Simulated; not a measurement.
The relaxed structure here is a generated cell of WS2: the first start was made by placing the elements on the sites of a structure type, and the end was not matched to a known phase here, so it may be hypothetical. Known forms of WS2 include space group No. 194.

One stationary structure of WS2. All values below come from r2SCAN (plane waves to 500 eV, PAW, scalar-relativistic).

```
CELL_PARAMETERS angstrom
      4.79519     0.00000     0.00000
      1.14750     4.65730     0.00000
      2.37199     1.86193     5.20159
ATOMIC_POSITIONS crystal
  S  0.60831 0.57741 0.64855
  S  0.07714 0.10835 0.14869
  S  0.92286 0.89165 0.85131
  S  0.39169 0.42259 0.35145
  W  0.06403 0.43607 0.74996
  W  0.93597 0.56393 0.25004
```

### Question
Determine the symmetry and give the standard cell with its independent sites.

### Answer
Space group C2/c (No. 15); a = 7.550 Å, b = 5.916 Å, c = 6.012 Å, α = γ = 90.00°, β = 120.10°

```
atom  site  symmetry       x       y       z
----  ----  --------  ------  ------  ------
S       8f         1  0.3428  0.2655  0.3514
W       4e         2  0.0000  0.0640  0.2500
```

### Question
Give the shortest distances between elements (the closest pairs, up to four, under 3.6 Å).

### Answer
S–W 2.31 Å; S–S 2.78 Å; W–W 3.10 Å.

```yaml
volume_per_atom: 19.36 Å³
band_gap: no gap (metallic)
Density of states at the Fermi level: about 0.32 states/eV/atom (0.05 eV Fermi–Dirac broadening, 11×11×9 k-mesh)
```

The run was done without spin polarisation, so magnetic states were not tested.

It was reached from a disturbed copy of a I4/mcm (No. 140) cell, against which it lies -0.36 eV/atom.
